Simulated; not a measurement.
A starting guess for Ce:

```yaml
crystal:
  lattice:
    - [0.00000, 2.58000, 2.58000]
    - [2.58000, 0.00000, 2.58000]
    - [2.58000, 2.58000, 0.00000]
  atoms:
    - { symbol: Ce, position: [0.00000, 0.00000, 0.00000], spin: 1.0 }
```

Problem. What pressure does the unnamed program at the PBE+D3(BJ) level (PAW) find here?

Solution. -7.2 GPa.

Problem. Cell and atoms are relaxed under the start's symmetry. What changes?

Solution. The volume shrinks by 29.2 % and the energy changes by -338 meV/atom; space group Fm-3m. Structure at the end of this first relaxation, on a coarse k-mesh:
```yaml
crystal:
  lattice:
    - [0.00000, 2.29978, 2.29978]
    - [2.29978, 0.00000, 2.29978]
    - [2.29978, 2.29978, 0.00000]
  atoms:
    - { symbol: Ce, position: [0.00000, 0.00000, 0.00000] }
```

The PBE+D3(BJ) relaxation kept the symmetry of its start. The workflow began spin-polarised and lost its moments. The 4f shell is in the valence. No Hubbard U is applied. The pairwise dispersion correction was not fitted to metals. Spin–orbit coupling is left out wherever it is not named.

Potentials: the later of the program's two PAW sets.
